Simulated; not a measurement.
Consider a crystal of RuRh4 in space group P6/mmm (No. 191), with Ru on 1a; Rh on 3f and 1b.

Level of theory: DFT PBE, scalar-relativistic, plane waves, PAW. Cutoff 420 eV, Γ-centred mesh, Gaussian smearing, collinear spin.

The zero of energy is the elements' standard structures at the same level; no fitted shifts are applied.

Question: Which cell and coordinates does it relax to?

Answer:

Space group P6/mmm (No. 191). a = 5.152 Å, b = 5.152 Å, c = 4.579 Å, α = 90.00°, β = 90.00°, γ = 120.00°
```json
{"atom": "Ru", "site": "1a", "symmetry": "6/mmm", "x": "0.0000", "y": "0.0000", "z": "0.0000"}
{"atom": "Rh", "site": "3f", "symmetry": "mmm", "x": "0.5000", "y": "0.0000", "z": "0.0000"}
{"atom": "Rh", "site": "1b", "symmetry": "6/mmm", "x": "0.0000", "y": "0.0000", "z": "0.5000"}
```

Around Ru lie 2 Rh at 2.29 Å and 6 Rh at 2.58 Å; Rh on a site of symmetry mmm has 2 Ru at 2.58 Å and 4 Rh at 2.58 Å; around Rh on a site of symmetry 6/mmm lie 2 Ru at 2.29 Å. Another local minimum with the same sites may exist.

Question: And its energy and gap?

Answer: The energy over the elements is +1.34 eV/atom. The gap on the 12×12×8 mesh of the 5-atom cell is 0 eV (a metal), the net moment per atom is 0.36 μB and the moment by site is Rh 0.5 (×3), 0.1 μB. A positive value: parting into the elements would lower its energy.

The last run used collinear spin and Gaussian smearing of 0.10 eV. Another magnetic order may lie lower. Symmetry constrained the relaxation, so the result can be a saddle point. Another cell of RuRh4 relaxed alike but without spin, in P4/mmm, lies 138 meV/atom lower, so this cell isn't the stable form at this level. Site moments count only spheres around the atoms; the net moment includes the space between them.

Wall time of the runs with 5 atoms in the input, where recorded: PBE single point (2 runs), 6.9 to 43 s each; PBE cell relaxation (3 runs), 66 s to 9 min each. They ran on one thread of Intel Xeon at 2.5 GHz (Skylake/Cascade Lake). Launch command: `dft run input.yaml --threads 1 --pin off --max-ram 2560MiB --backend cpu --events-out ev --progress --plain --runs-dir out`. Each time covers all that its run computed. The hosts were shared, and the program was a development build.
